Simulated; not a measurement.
**RaHgO2 (space group R-3m, from a cell of BaHgO2)**

Computed with an electronic-structure code (plane waves, PAW, 600 eV cutoff): PBE, scalar-relativistic, no spin polarisation, 4×7×7 k-mesh, Gaussian smearing of 0.05 eV. The datasets are the program's generated set soft_2.

```cif
data_structure
_symmetry_space_group_name_H-M 'P 1'
_symmetry_Int_Tables_number 1
_cell_length_a 14.0086
_cell_length_b 7.0043
_cell_length_c 7.0043
_cell_angle_alpha 35.917
_cell_angle_beta 35.917
_cell_angle_gamma 35.917
_cell_volume 211.50
loop_
_atom_site_label
_atom_site_type_symbol
_atom_site_fract_x
_atom_site_fract_y
_atom_site_fract_z
_atom_site_occupancy
Ra1 Ra 0.25000 0.50000 0.50000 1
Hg1 Hg 0.00000 0.00000 0.00000 1
O1 O 0.44955 0.89910 0.89910 1
O2 O 0.05045 0.10090 0.10090 1
Ra2 Ra 0.75000 0.50000 0.50000 1
Hg2 Hg 0.50000 0.00000 0.00000 1
O3 O 0.94955 0.89910 0.89910 1
O4 O 0.55045 0.10090 0.10090 1
```

The structure was built from a prototype; whether the compound forms in it isn't claimed.

The cell above (space group R-3m at a tolerance of 0.05 Å) comes from a relaxation within its symmetry on a finer mesh. All atoms were then moved at random (spread 0.10 Å) and the cell was relaxed without symmetry at fixed volume.

Task: Does the structure survive?

Result: It returns: the energy ends within 0.1 meV/atom of the undisturbed cell and space group R-3m is found again (tolerance 0.05 Å). The test covers only distortions that fit this cell.

 Scalar-relativistic only: spin–orbit splittings of the heavy atoms' levels are missing.

Wall time of the runs with 8 atoms in the input, where recorded: PBE single point, 64 s; PBE fixed-volume relaxation, 12 min. They ran on 2 threads (processor not recorded). This isn't a like-for-like benchmark. The program was a development build.
